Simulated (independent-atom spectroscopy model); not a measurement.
**GdSiRu: ion backscattering**

Material: GdSiRu, density 8.294 g/cm³ (from a cell in the Crystallography Open Database). Simulated ion backscattering from a thin film (Rutherford cross sections with L'Ecuyer screening, mean atomic weights, no energy loss or resonances); ideal resolution, and atoms about as light as the ion give no peak.

Input settings:

```yaml
task: "rbs"
elements: ["Gd", "Si", "Ru"]
counts: [1, 1, 1]
density: 8.294   # g/cm^3
ion: "He"
ion_energy: 1.5   # MeV
scattering_angle: 170   # deg
```

Conditions: 1.5 MeV ⁴He ions, scattering angle 170°.

```tsv
energy (keV)	assignment	relative intensity	kinematic factor	cross section (b/sr)
849	Si	4.7	0.5657	0.439
1282	Ru	47.5	0.8545	4.47
1356	Gd	100.0	0.9039	9.41
```
